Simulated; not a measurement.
# Two-dimensional C6H, first-principles data

C6H:
```
C6H
1.0
    2.52704     0.00000     0.00000
   -1.26352     2.18848     0.00000
    0.00000     0.00000    52.00000
C H
12 2
Direct
  0.00000   0.00000   0.39633
  0.33333   0.66667   0.40571
  0.33333   0.66667   0.43558
  0.66667   0.33333   0.44547
  0.66667   0.33333   0.47522
  0.00000   0.00000   0.48513
  0.00000   0.00000   0.51487
  0.33333   0.66667   0.52478
  0.33333   0.66667   0.55453
  0.66667   0.33333   0.56442
  0.66667   0.33333   0.59429
  0.00000   0.00000   0.60367
  0.00000   0.00000   0.37500
  0.00000   0.00000   0.62500
```
Free-standing layer in the xy plane with vacuum along z and no interaction between images.

Method: PBE in a plane-wave PAW code. Lattice and atoms are relaxed at this level; other levels are named.

Structure:

```
Property                                     Value
-------------------------------------  -----------
In-plane lattice                       a = 2.527 Å
Distance between the outermost nuclei      13.00 Å
```

Electronic structure:

```
Property                                               Result
-------------------------------------------  ----------------
Band gap                                     2.70 eV (direct)
Valence-band maximum                                     at Γ
Conduction-band minimum                                  at Γ
Ionisation potential (Kohn–Sham)                      3.53 eV
Electron affinity (Kohn–Sham)                         0.83 eV
Electron effective mass, in the valley at Γ            1.3 mₑ
HSE06 gap on the PBE cell                             3.41 eV
HSE06 ionisation potential                            4.01 eV
```

Space group P-3m1 (diamond (111) sheet of 6 bilayers). The layer was typed in or built on a layer type; whether it exists free-standing was not checked. The PBE relaxation kept the symmetry of its start; its stability against distortions is not shown here.

Potentials: the later of the program's two PAW sets.
